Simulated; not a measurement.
A scan (energy against volume; even scaling of the relaxed cell, symmetry kept) gave these values. Calculation: r2SCAN (plane waves to 500 eV, PAW, scalar-relativistic).

* **Bulk modulus B₀ (third-order Birch-Murnaghan fit)**: 20.2 GPa
* **Pressure derivative B₀′ (fit)**: 4.4
* **Equilibrium volume of the fit**: 33.86 Å³/atom

Task: Of these crystals, all scanned alike, which one is it?
A. K₂S (anti-fluorite)
B. W (bcc, W type)
C. ZnSe (zinc blende)
D. LiH (rock salt)

Result: A, K₂S (anti-fluorite). The others have, for the bulk modulus: ZnSe 65.3 GPa, W 319 GPa, LiH 36.2 GPa

All were relaxed with their symmetry unable to fall. Spin-orbit coupling is left out. W is run without spin polarisation.

(A scan under strain: stresses follow from slopes of the energy per volume, elastic moduli from its curvatures.)
